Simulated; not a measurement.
Unnamed-code input:

Unnamed-code input:
```yaml
crystal:
  lattice:
    - [2.2332177591, -5.6457090761, 0.0]
    - [2.2332177591, 5.6457090761, 0.0]
    - [0.0, 0.0, 4.1802888176]
  atoms:
    - { symbol: Ce, position: [0.8574118955, 0.1425881045, 0.25] }
    - { symbol: Ce, position: [0.1425881045, 0.8574118955, 0.75] }
    - { symbol: Ga, position: [0.5678576266, 0.4321423734, 0.25] }
    - { symbol: Ga, position: [0.4321423734, 0.5678576266, 0.75] }
kpoints:
  mp_grid: { grid: [10, 10, 10] }
hamiltonian:
  xc: r2scan
  pseudopotentials: { kind: paw }
magnetization: { spin_polarized: true }
scf:
  occupations: { method: gaussian, width: 0.1 }
relax:
  f_tol: 0.01
  max_steps: 60
  cell: { stress_tol: 0.008 }
output: { eigenvalues: true, populations: true }
```

Output (shortened):

```
Relaxation: its limit of steps is 60 (relax.max_steps)
Ce: projections on atomic orbitals take those of the free atom [Kr 4d10] 4f1 5s2 5p6 5d1 6s2, of charge +0.00 (hamiltonian.pseudopotentials.projection_atoms) …
Pseudopotentials: kind: paw
Pseudopotential: Ce, paw, valence charge 12
Pseudopotential: Ga, paw, valence charge 13
Functional definition: r2SCAN
Crystal: 4 atoms, lattice volume = 105.411 Å³
Basis set: ecut = 500 eV, 2663 PW (Γ), exchange–correlation on 180×180×128 points (64 copies of the dense FFT grid, shifted against one another)
Bands: 44, of which v1, the nominal top of the filled ones, is band 25 counted from 1 (24 counted from 0)
Symmetry: 8 space group operations
Space group: Cmcm (ITA 63), of the structure as read, at distance tolerance 4.7e-5 Å
k-points: 186 of 1000
PAW frozen core: Ce, regenerated for the run's functional
PAW frozen core: Ga, regenerated for the run's functional
Initial density: superposition of atomic densities (chi_scale 0.1, normalization cell)
Initial wavefunctions: pseudopotential atomic-orbital guess
Eigensolver: davidson
Functional: x = r2scan, c = r2scan; τ floored in thin density (d = 2e-4 eV/Å³)
Mixer restart at iter 1: flushing history
all-band conjugate gradients solve this SCF's bands
spin=Collinear: Kerker preconditioning applied to the charge; magnetization (m = ρ↑ − ρ↓) channel mixes plain (no charge-response kernel on spin).
Mixer restart at iter 6: flushing history
Mixer restart at iter 15: flushing history
Mixer restart at iter 16: flushing history
Mixer restart at iter 17: flushing history
Mixer restart at iter 20: flushing history
Mixer restart at iter 23: flushing history
Mixer restart at iter 25: flushing history
Mixer restart at iter 26: flushing history
SCF 1 converged in 38 iterations: F = -20762.421094 eV  dr2 = 1.54e-8
relax step   1: F+E_penalty+E_count = -20762.42109363 eV  Δ(F+E_penalty+E_count) = +0.000e0 eV  max|allowed force component| = 1.069e-2 eV/Å  Δτ_max = 0.0000 Å  P = -0.026 GPa  Ω = 105.411 Å³  (38 SCF iters, dr2 threshold 1.00e-7 eV, accepted)
density extrapolation: transplant  |δρ|_rms = 4.953e-2 e/Å³  SAD shift = 8.053e-3 e/Å³
Crystal: 4 atoms, lattice volume = 105.368 Å³
Basis set: ecut = 500 eV, 2667 PW (Γ), exchange–correlation on 180×180×128 points (64 copies of the dense FFT grid, shifted against one another)
Initial density: handed on by an earlier stage of this run
Starting moments: … this step starts from the density that it was given
Initial wavefunctions: those handed on with the density
spin=Collinear: Kerker preconditioning applied to the charge; magnetization (m = ρ↑ − ρ↓) channel mixes plain (no charge-response kernel on spin).
SCF 2 converged in 10 iterations: F = -20762.421363 eV  dr2 = 3.75e-9
relax step   2: F+E_penalty+E_count = -20762.42136290 eV  Δ(F+E_penalty+E_count) = -2.693e-4 eV  max|allowed force component| = 3.500e-3 eV/Å  Δτ_max = 0.0045 Å  P = +0.018 GPa  Ω = 105.368 Å³  energy of the carried Pulay correction = +1.280e-5 eV  (10 SCF …
density extrapolation: transplant  |δρ|_rms = 4.953e-2 e/Å³  SAD shift = 1.019e-3 e/Å³
Crystal: 4 atoms, lattice volume = 105.413 Å³
spin=Collinear: Kerker preconditioning applied to the charge; magnetization (m = ρ↑ − ρ↓) channel mixes plain (no charge-response kernel on spin).
SCF 3 converged in 10 iterations: F = -20762.421369 eV  dr2 = 1.84e-9
relax step   3: F+E_penalty+E_count = -20762.42136947 eV  Δ(F+E_penalty+E_count) = -6.571e-6 eV  max|allowed force component| = 2.219e-3 eV/Å  Δτ_max = 0.0004 Å  P = -0.009 GPa  Ω = 105.413 Å³  energy of the carried Pulay correction = -7.504e-7 eV  (10 SCF …
density extrapolation: transplant  |δρ|_rms = 4.953e-2 e/Å³  SAD shift = 6.064e-4 e/Å³
Crystal: 4 atoms, lattice volume = 105.394 Å³
spin=Collinear: Kerker preconditioning applied to the charge; magnetization (m = ρ↑ − ρ↓) channel mixes plain (no charge-response kernel on spin).
SCF 4 converged in 9 iterations: F = -20762.421378 eV  dr2 = 5.52e-10
relax step   4: F+E_penalty+E_count = -20762.42137771 eV  Δ(F+E_penalty+E_count) = -8.238e-6 eV  max|allowed force component| = 3.571e-4 eV/Å  Δτ_max = 0.0004 Å  P = +0.003 GPa  Ω = 105.394 Å³  energy of the carried Pulay correction = +5.018e-6 eV  (9 SCF …
Crystal: 4 atoms, lattice volume = 105.394 Å³
Initial wavefunctions: pseudopotential atomic-orbital guess (no wavefunctions were taken with the density)
spin=Collinear: Kerker preconditioning applied to the charge; magnetization (m = ρ↑ − ρ↓) channel mixes plain (no charge-response kernel on spin).
SCF 5 converged in 10 iterations: F = -20762.421370 eV  dr2 = 6.51e-13
relax step   5: F+E_penalty+E_count = -20762.42137008 eV  Δ(F+E_penalty+E_count) = +7.631e-6 eV  max|allowed force component| = 3.582e-4 eV/Å  Δτ_max = 0.0000 Å  P = +0.003 GPa  Ω = 105.394 Å³  stress off target by 4.09e-3 GPa  SCF on the basis re-selected at …
the relaxation's final electronic state is not compared with the one that a single-point calculation of its input finds at the relaxed geometry …
SCF converged after 10 iterations
Stability not checked (another_mixer)
Magnetization: 2.4589 μB (26.2294 up, 23.7706 down)
Absolute magnetization: 2.6718 μB (∫|ρ↑−ρ↓|, with the PAW one-centre terms)
Spin contamination: 0.0735 ħ² per cell (⟨S²⟩ above its minimum at these occupations)
Per-site moments (μB) at R_I (Å): [(1.007000672085541, 1.3093080779910873), (1.0070006720855404, 1.3093080779910873), (-0.025978642583053886, 1.0692043033100822), (-0.025978642583053484, 1.0692043033100822)]
Free energy (F): -20762.421370 eV
Harris-Foulkes:  -20762.421370 eV  (|F-HF|=7.28e-12)
Internal energy: -20762.399550 eV  (E = F + TS)
E sigma→0 (E₀):  -20762.410460 eV
Entropy (-TS):   -0.021821 eV (-5.455 meV/atom)
Fermi energy:    11.148184 eV
--- Per-component energies (eV) ---
  E_band       = -119.397467
  E_kinetic    = 967.588433
  E_local      = -4978.575834  (includes V_loc(G=0)·N_el)
  E_nonlocal   = 765.535850
  E_hartree    = 2254.571643
  E_xc         = -562.065662
  E_vxc        = -672.880122  (∫ρ·V_xc dr)
  E_paw        = -14995.095373  (= ΣΔE_a)
  E_vpaw       = -746.278752  (= ΣTr[D̂ρ^β])
  E_aug_tail   = -0.000078  (compensation charges beyond the density's cutoff)
  E_vtau       = 36.069739  (kinetic-family band-sum trace: ∫τ·v_τ [+ j·A + Jᵃ·Aᵃ] dr)
  E_ewald      = -4213.217143
  E_core_change = -1.141386  (= ΣΔE_core)
  E_smearing   = -0.021821  (= −TS)
  E_closure    =  0.000000  (closes the sum)
  Σ components = -20762.421370   (vs F -20762.421370, Δ=0.00e0)
--- Forces (eV/Å), atoms counted from 1 ---
  atom   1  Ce     0.00000000     0.00032892     0.00000000
  atom   2  Ce     0.00000000    -0.00032892     0.00000000
  atom   3  Ga     0.00000000    -0.00035822     0.00000000
  atom   4  Ga     0.00000000     0.00035822     0.00000000
  max |Σ_I F_I| component: 0.0 eV/Å
--- Stress (GPa, compression-positive) ---
        0.004090       0.000000       0.000000
        0.000000       0.003024       0.000000
        0.000000       0.000000       0.000443
  P = ⅓ Tr σ = 0.0025 GPa (0.025 kbar)
  The stress holds the Pulay correction. Without it, at fixed plane waves, as pw.x and ABINIT print it: P = -0.0455 GPa
  The stress includes an estimate of the error left by incomplete SCF convergence (largest component 0.0000 GPa).
--- Band table (eV; the first three rows and the last of 372) ---
  k-point 0 ↑: bands = ["-24.6426", "-24.5330", "-7.3704", "-7.0622", "-6.9752", "-6.9028", "-6.7124", "-6.6708", "-3.4332", "-3.3423", "-3.3102", "-3.3021", "-3.2263", "-3.1222", "-3.1216", "-3.1056", "-3.0892", "-3.0310", "2.8556", "6.6641", "9.9646", …
  k-point 1 ↑: bands = ["-24.6385", "-24.5342", "-7.3523", "-7.0567", "-6.9965", "-6.9051", "-6.7255", "-6.7086", "-3.4372", "-3.3271", "-3.3117", "-3.2962", "-3.2299", "-3.1238", "-3.1169", "-3.1041", "-3.0999", "-3.0277", "2.9644", "6.7153", "9.8719", …
  k-point 2 ↑: bands = ["-24.6270", "-24.5381", "-7.3003", "-7.0493", "-7.0412", "-6.9122", "-6.8077", "-6.7647", "-3.4403", "-3.3180", "-3.2922", "-3.2807", "-3.2370", "-3.1275", "-3.1228", "-3.1078", "-3.0997", "-3.0254", "3.2807", "6.7896", "9.2846", …
  k-point 185 ↓: bands = ["-24.0449", "-24.0449", "-6.9467", "-6.9467", "-6.5411", "-6.5411", "-6.2906", "-6.2906", "-3.3879", "-3.3879", "-3.2549", "-3.2549", "-3.1874", "-3.1874", "-3.1142", "-3.1142", "-3.0573", "-3.0573", "5.4245", "5.4245", "9.2677", …
  band table: 44 of 44 bands, residual norms ≤ 1.0e-3 eV
--- Relaxed structure (4 steps of the walk, 4 accepted, 1 SCFs on fresh bases) ---
  F+E_penalty+E_count = -20762.42137008 eV   max|allowed force component| = 3.582e-4 eV/Å   (the final SCF, on the basis selected at the relaxed cell)
to start a new deck from the relaxed geometry:
  cell:  # Å, volume = 105.3942 Å³
    - [2.239911198912404, -5.632386717390789, 9.867320788147199e-19]
    - [2.239911198912404, 5.632386717390789, -9.867320788147187e-19]
    - [0.0, -7.306124030545615e-19, 4.176991634678153]
  atoms:
    - { symbol: Ce, position: [0.8578129381475814, 0.14218706185241864, 0.25] }
    - { symbol: Ce, position: [0.14218706185241864, 0.8578129381475814, 0.7499999999999999] }
    - { symbol: Ga, position: [0.5681396656425818, 0.4318603343574182, 0.25] }
    - { symbol: Ga, position: [0.4318603343574182, 0.5681396656425818, 0.7499999999999999] }
--- Löwdin populations: 4 sites ---
  site symbol       q [e]    m [muB]
     0     Ce     11.5164     1.2633
     1     Ce     11.5164     1.2633
     2     Ga     13.4559    -0.0420
     3     Ga     13.4559    -0.0420
  spilling = 0.001110 (of n_electrons = 50.000000)
```

Cost: roughly 28 core-minutes on shared cores.

The workflow started from a Materials Project entry (that database holds measured and hypothetical structures alike); the Crystallography Open Database copy checked does not list it. Whether it is the stable phase at ambient conditions was not checked. Symmetry was held in the r²SCAN relaxation; whether a distortion lowers the energy is not shown. The run started spin-polarised, from site moments not listed in the input above, and ended ferromagnetic, the only order run, not a proven ground state. The 4f shell is in the valence, and the state reached may lie above the lowest one. No Hubbard U is applied. Scalar-relativistic: spin–orbit coupling is off unless named, which matters more the heavier the elements.

Potentials: the later of the program's two PAW sets.

The unnamed code is a plane-wave DFT program.
